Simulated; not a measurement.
Given:

AlGaAs$_{2}$:
```
AlGaAs2
1.0
    4.01234     0.00000     0.00000
    0.00000     4.01234     0.00000
    0.00000     0.00000    11.33166
Ga As Al
2 4 2
Direct
  0.50000   0.00000   0.87528
  0.00000   0.50000   0.12472
  0.00000   0.00000   0.00000
  0.50000   0.50000   0.25001
  0.00000   0.00000   0.50000
  0.50000   0.50000   0.74999
  0.50000   0.00000   0.37476
  0.00000   0.50000   0.62524
```

This is the r²SCAN-relaxed structure.

Q: All from r²SCAN in a plane-wave PAW code, unless another level is named. Estimate the Bader charges.

A: Ga +0.78, As -2.08 to -0.77, Al +2.08 e.

Space group P-4m2. The start of the workflow was typed in or built on a structure type; neither database checked (COD, Materials Project) lists it. Whether it is the stable phase at ambient conditions was not checked. The r²SCAN relaxation kept the symmetry of its start; its stability against distortions is not shown here.

Potentials: the earlier of the program's two PAW sets. The files were generated under PBE; for other functionals the program regenerates the frozen cores, and for LDA and PBEsol the local potential too.
